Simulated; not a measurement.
A starting guess for V2Si:

```
CELL_PARAMETERS angstrom
      3.93887     0.00000     0.00000
     -1.96943     3.41116     0.00000
      0.00000     0.00000     4.82620
ATOMIC_POSITIONS crystal
  Si 0.33333 0.66667 0.25000
  Si 0.66667 0.33333 0.75000
  V  0.00000 0.00000 0.00000
  V  0.00000 0.00000 0.50000
  V  0.33333 0.66667 0.75000
  V  0.66667 0.33333 0.25000
```
Starting moments (μB, in the order of the atoms Si Si V V V V): 0.0 0.0 2.0 2.0 2.0 2.0.

Task: What pressure does the unnamed program at the PBE level (PAW) find here?

Result: 53.3 GPa.

Task: Cell and atoms are relaxed under the start's symmetry. What changes?

Result: The volume grows by 20.9 % and the energy changes by -341 meV/atom; space group P6_3/mmc. Structure at the end of this first relaxation, on a coarse k-mesh:
```
CELL_PARAMETERS angstrom
      4.26135     0.00000     0.00000
     -2.13068     3.69044     0.00000
      0.00000     0.00000     4.98614
ATOMIC_POSITIONS crystal
  Si 0.33333 0.66667 0.25000
  Si 0.66667 0.33333 0.75000
  V  0.00000 0.00000 0.00000
  V  0.00000 0.00000 0.50000
  V  0.33333 0.66667 0.75000
  V  0.66667 0.33333 0.25000
```

A made-up cell: these elements were put on the sites of a structure type; neither database checked (COD, Materials Project) lists it. Its standing as an ambient phase is unchecked. Symmetry was held in the PBE relaxation; its stability against distortions is not shown here. The workflow began spin-polarised and lost its moments.

Potentials: the later of the program's two PAW sets.
